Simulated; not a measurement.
SrLiSbS3 — ⁸⁷Sr nuclear quadrupole resonance

Cell: a diffraction structure from the COD whose atoms were relaxed with PBE, the cell held.

Space group P2_1/c (No. 14); a = 5.9300, b = 12.3260, c = 7.9410 Å, β = 90.31°.

| site | Wyckoff | site symmetry | x | y | z |
| --- | --- | --- | --- | --- | --- |
| Li | 4e | 1 | 0.2380 | 0.7305 | 0.3547 |
| Sr | 4e | 1 | 0.7540 | 0.5756 | 0.1493 |
| Sb | 4e | 1 | 0.7321 | 0.9070 | 0.1465 |
| S13 | 4e | 1 | 0.3212 | 0.8795 | 0.1332 |
| S17 | 4e | 1 | 0.8137 | 0.7682 | 0.3676 |
| S21 | 4e | 1 | 0.7423 | 0.0676 | 0.3442 |

One atom of each set is listed.

Method: Kohn–Sham DFT, r2SCAN, plane waves and PAW, scalar-relativistic, 500 eV cutoff, Γ-centred 5×3×4 k-points, Fermi–Dirac smearing 0.02 eV.

⁸⁷Sr: I = 9/2, Q = 305.0 mb (year-2017 value). Static lattice, zero field.

Question: The simulated lines lie at 1.72, 2.15, 2.58, 3.57 MHz. What are |C_Q|, η and |V_zz| at Sr?

Answer: For I = 9/2 and η = 0 the lines are |C_Q|/24 times 1, 2, 3 and 4; η shifts the lowest up most. Here |C_Q| = 21.9 MHz, η = 0.54 and |V_zz| = 2.97 × 10²¹ V/m². The calculation gives V_zz negative; the lines don't show the sign. The site has 6 S at 2.95–3.01 Å.

The largest force is 0.3 eV/Å, so the atoms aren't at the calculated equilibrium and relaxing them would move these values. Without spin–orbit coupling (the program notes it for Sr) the gradients can shift by some per cent, and by up to a factor of two, as the program warns.

The run took 3.4 min of wall time (6.7 min of CPU time) and 2.9 GiB at its peak, on 2 threads of Arm Neoverse V1 (aarch64; 8 cores open to the job, memory cap 5.0 GiB, no GPU), a shared host with a load of 0.8 a core.
